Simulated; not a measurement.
A run. Input:

Input:
```yaml
crystal:
  lattice:
    - [-1.5335085984, 1.5335085984, 6.8864468788]
    - [1.5335085984, -1.5335085984, 6.8864468788]
    - [1.5335085984, 1.5335085984, -6.8864468788]
  atoms:
    - { symbol: Hf, position: [0.671932867, 0.671932867, 0.0] }
    - { symbol: Hf, position: [0.328067133, 0.328067133, 0.0] }
    - { symbol: Cd, position: [0.0, 0.0, 0.0] }
kpoints:
  mp_grid: { grid: [19, 19, 19] }
  band_path:
    path:
      - [[0.0, 0.0, 0.0], [0.0, 0.0, 0.5], [0.25, 0.25, 0.25], [0.0, 0.5, 0.0], [0.0, 0.0, 0.0], [0.5, 0.5, -0.5], [0.2623971551, 0.7376028449, -0.2623971551]]  # Γ-X-P-N-Γ-M-S
      - [[-0.2623971551, 0.2623971551, 0.2623971551], [0.0, 0.0, 0.0]]  # S_0-Γ
      - [[0.0, 0.0, 0.5], [-0.0247943103, 0.0247943103, 0.5]]  # X-R
      - [[0.5, 0.5, -0.0247943103], [0.5, 0.5, -0.5]]  # G-M
    npoints: 12
hamiltonian:
  xc: r2scan
  pseudopotentials: { kind: paw }
scf:
  n_extra_bands: 8
  convergence: { dr2_threshold: 0.0000000001 }
  occupations: { method: gaussian, width: 0.1 }
checkpoint: { write: metal.run }
output:
  forces: true
  stress: true
  eigenvalues: true
  cutoff_correction: 700 eV
  dos:
    e_range: [-15.0, 12.0]
    de: 0.05
    nscf_kmesh: { grid: [28, 28, 28] }
    projected: { site_lists: { cell: [Cd, Hf] } }
```

Output (shortened):

```
basis.fft_grid_basis auto: the FFT boxes are laid along the combinations [[1, 0, 1], [0, 1, 1], [0, 0, 1]] of the cell's own vectors, 3.067, 3.067 and 7.220 Å …
Pseudopotential: Hf, paw, valence charge 26
Pseudopotential: Cd, paw, valence charge 20
Functional definition: r2SCAN
Crystal: 3 atoms, lattice volume = 64.778 Å³
Basis set: ecut = 500 eV, 1669 PW (Γ), FFT grids on a1+a3, a2+a3, a3, exchange–correlation on 96×96×216 points (64 copies of the dense FFT grid, shifted against one another)
Bands: 44, of which v1, the nominal top of the filled ones, is band 36 counted from 1 (35 counted from 0)
Symmetry: 16 space group operations
Space group: I4/mmm (ITA 139), of the structure as read, at distance tolerance 4.0e-5 Å
k-points: 550 of 6859
SCF iter   1: F=—  HF=-39734.570172 eV  |F-HF|=—  |Δ(HF+E_count)|=         —  Δρ=8.95e-3  dr2=7.37e-2  dr2_τ=4.40e-2  ethr=1.77e-3  ⟨swp⟩=4.7  Hψ=73088  notcnv=0  defer=1
preconditioner: auto → Kerker (q_TF=auto, 2.777 Å⁻¹)
SCF iter   2: F=—  HF=-39734.586237 eV  |F-HF|=—  |Δ(HF+E_count)|=   1.61e-2  Δρ=4.63e-3  dr2=2.15e-2  dr2_τ=2.06e-3  ethr=1.02e-4  ⟨swp⟩=2.0  Hψ=50250  notcnv=0  defer=1454
SCF iter   3: F=—  HF=-39734.586490 eV  |F-HF|=—  |Δ(HF+E_count)|=   2.53e-4  Δρ=3.58e-3  dr2=1.40e-2  dr2_τ=3.34e-4  ethr=2.99e-5  ⟨swp⟩=2.0  Hψ=30662  notcnv=0  defer=1454
SCF iter   4: F=—  HF=-39734.588097 eV  |F-HF|=—  |Δ(HF+E_count)|=   1.61e-3  Δρ=1.52e-3  dr2=2.98e-3  dr2_τ=9.84e-5  ethr=1.94e-5  ⟨swp⟩=2.0  Hψ=25324  notcnv=0  defer=1454
SCF iter   5: F=—  HF=-39734.588220 eV  |F-HF|=—  |Δ(HF+E_count)|=   1.23e-4  Δρ=2.93e-4  dr2=2.17e-4  dr2_τ=2.78e-6  ethr=4.14e-6  ⟨swp⟩=2.0  Hψ=26041  notcnv=0  defer=1454
SCF iter   6: F=—  HF=-39734.588211 eV  |F-HF|=—  |Δ(HF+E_count)|=   8.80e-6  Δρ=9.44e-5  dr2=2.42e-5  dr2_τ=2.10e-7  ethr=3.02e-7  ⟨swp⟩=2.0  Hψ=32837  notcnv=0  defer=1454
SCF iter   7: F=—  HF=-39734.588209 eV  |F-HF|=—  |Δ(HF+E_count)|=   1.98e-6  Δρ=2.98e-5  dr2=1.79e-6  dr2_τ=2.18e-8  ethr=3.35e-8  ⟨swp⟩=2.1  Hψ=28960  notcnv=0  defer=1454
SCF iter   8: F=—  HF=-39734.588216 eV  |F-HF|=—  |Δ(HF+E_count)|=   6.71e-6  Δρ=1.22e-5  dr2=1.43e-7  dr2_τ=4.65e-9  ethr=2.49e-9  ⟨swp⟩=2.0  Hψ=40689  notcnv=0  defer=1454
SCF iter  12: F=-39734.588216 eV  HF=-39734.588216 eV  |F-HF|=7.28e-12  |Δ(HF+E_count)|=  2.04e-10  Δρ=2.24e-7  dr2=4.56e-11  dr2_τ=1.53e-12  ethr=1.00e-12  ⟨swp⟩=9.3  Hψ=105685  notcnv=0
SCF 1 converged in 12 iterations: F = -39734.588216 eV  dr2 = 4.56e-11
NSCF: frozen V_eff on 112 k-points
NSCF: frozen V_eff on 1639 k-points
WARN: pass on a band path, mesh or list of k-points …
SCF converged after 12 iterations
Free energy (F): -39734.588216 eV
Harris-Foulkes:  -39734.588216 eV  (|F-HF|=7.28e-12)
Internal energy: -39734.580108 eV  (E = F + TS)
E sigma→0 (E₀):  -39734.584162 eV
Entropy (-TS):   -0.008108 eV (-2.703 meV/atom)
Estimated correction to a cutoff of 700 eV: -0.005517 eV
Fermi energy:    18.422018 eV
--- Per-component energies (eV) ---
  E_band       = -364.200250
  E_kinetic    = 1354.603963
  E_local      = -13294.716930  (includes V_loc(G=0)·N_el)
  E_nonlocal   = -2465.870910
  E_hartree    = 6272.290502
  E_xc         = -736.508191
  E_vxc        = -835.318629  (∫ρ·V_xc dr)
  E_paw        = -18007.090159  (= ΣΔE_a)
  E_vpaw       = 2285.676983  (= ΣTr[D̂ρ^β])
  E_aug_tail   = 0.000003  (compensation charges beyond the density's cutoff)
  E_vtau       = 46.844405  (kinetic-family band-sum trace: ∫τ·v_τ [+ j·A + Jᵃ·Aᵃ] dr)
  E_ewald      = -12857.366661
  E_core_change = 0.078273  (= ΣΔE_core)
  E_smearing   = -0.008108  (= −TS)
  E_closure    = 0.000000  (closes the sum)
  Σ components = -39734.588216   (vs F -39734.588216, Δ=0.00e0)
  [band-id]    e_kinetic+e_local+e_nonlocal+2·e_hartree+e_vxc+e_vpaw+e_augmentation_tail+e_vtau = -364.200109   (vs E_band -364.200250, Δ=1.42e-4)
--- Forces (eV/Å), atoms counted from 1 ---
  atom   1  Hf     0.00000000     0.00000000    -0.00007582
  atom   2  Hf     0.00000000     0.00000000     0.00007582
  atom   3  Cd     0.00000000     0.00000000     0.00000000
  max |Σ_I F_I| component: 3.47e-18 eV/Å
--- Stress (GPa, compression-positive) ---
        0.000284       0.000000       0.000000
        0.000000       0.000284       0.000000
        0.000000       0.000000      -0.003123
  P = ⅓ Tr σ = -0.0009 GPa (-0.009 kbar)
--- Band table (eV; the first three rows and the last of 550) ---
  k-point 0: bands = ["-87.1460", "-47.2630", "-47.2630", "-47.2369", "-45.2370", "-45.1673", "-13.5144", "-13.0512", "-13.0512", "-12.9737", "-12.8456", "-12.8456", "6.3351", "6.3602", "6.3602", "6.3702", "6.3768", "6.3779", "6.3779", "6.3846", "6.3902", …
  k-point 1: bands = ["-87.1459", "-47.2637", "-47.2636", "-47.2368", "-45.2342", "-45.1665", "-13.5086", "-13.0873", "-13.0678", "-12.9495", "-12.8647", "-12.8583", "6.3368", "6.3595", "6.3608", "6.3703", "6.3765", "6.3776", "6.3777", "6.3859", "6.3914", …
  k-point 2: bands = ["-87.1456", "-47.2656", "-47.2655", "-47.2364", "-45.2263", "-45.1640", "-13.4928", "-13.1500", "-13.1154", "-12.9206", "-12.9179", "-12.8948", "6.3418", "6.3582", "6.3624", "6.3706", "6.3754", "6.3767", "6.3768", "6.3890", "6.3946", …
  k-point 549: bands = ["-87.1459", "-47.2637", "-47.2629", "-47.2368", "-45.2354", "-45.1671", "-13.5074", "-13.0821", "-13.0483", "-12.9647", "-12.8616", "-12.8456", "6.3344", "6.3593", "6.3612", "6.3685", "6.3769", "6.3771", "6.3792", "6.3875", "6.3925", …
```

Cost: very roughly 9 core-minutes on shared cores.

The first step of the workflow began from a Materials Project structure, measured or hypothetical; the Crystallography Open Database copy checked does not list it. With Hf and Cd taken as one species the cell is a tetragonally distorted fcc lattice (ideally Fm-3m), so it may be an ordered model of a mixed-site phase. Its standing as an ambient phase is unchecked. The r²SCAN relaxation kept the symmetry of its start; its stability against distortions is not shown here. The run is not spin-polarised. Spin–orbit coupling is left out wherever it is not named.

Potentials: the later of the program's two PAW sets.

The program is a plane-wave DFT code.
